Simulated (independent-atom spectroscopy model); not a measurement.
# X-ray reflectivity of Al / Al₂O₃

Calculated: specular X-ray reflectivity by Parratt recursion with Névot-Croce roughness and Henke factors; no beam divergence or background; θ is the grazing angle of incidence, not 2θ. Photon energy 8047.8 eV; layers from the top.

```csv
layer,density (g/cm³),thickness (nm),roughness of its top (nm)
Al,2.38,1.82,0.21
Al₂O₃,3.95,substrate,0.12
```

| θ (°) | log₁₀ R |
| --- | --- |
| 0.1 | 0.00 |
| 0.15 | -0.01 |
| 0.2 | -0.01 |
| 0.25 | -0.02 |
| 0.3 | -0.54 |
| 0.35 | -1.18 |
| 0.4 | -1.58 |
| 0.45 | -1.90 |
| 0.5 | -2.17 |
| 0.55 | -2.41 |
| 0.6 | -2.63 |
| 0.65 | -2.85 |
| 0.7 | -3.05 |
| 0.75 | -3.26 |
| 0.8 | -3.46 |
| 0.85 | -3.66 |
| 0.9 | -3.87 |
| 0.95 | -4.09 |
| 1 | -4.32 |
| 1.05 | -4.57 |
| 1.1 | -4.83 |
| 1.15 | -5.09 |
| 1.2 | -5.30 |
| 1.25 | -5.38 |
| 1.3 | -5.34 |
| 1.35 | -5.23 |
| 1.4 | -5.13 |
| 1.45 | -5.04 |
| 1.5 | -4.97 |
| 1.55 | -4.91 |
| 1.6 | -4.87 |
| 1.65 | -4.84 |
| 1.7 | -4.81 |
| 1.75 | -4.80 |
| 1.8 | -4.79 |
| 1.85 | -4.79 |
| 1.9 | -4.80 |
| 1.95 | -4.80 |
| 2 | -4.82 |
| 2.05 | -4.83 |
| 2.1 | -4.85 |
| 2.15 | -4.88 |
| 2.2 | -4.91 |
| 2.25 | -4.94 |
| 2.3 | -4.97 |
| 2.35 | -5.00 |
| 2.4 | -5.04 |
| 2.45 | -5.09 |
| 2.5 | -5.13 |
| 2.55 | -5.18 |

The reflectivity stays below one half from 0.3° on. Away from its ends the grid shows 1 minimum deeper than 0.02 in log₁₀ R, and log₁₀ R is -5.2 at 2.55°.
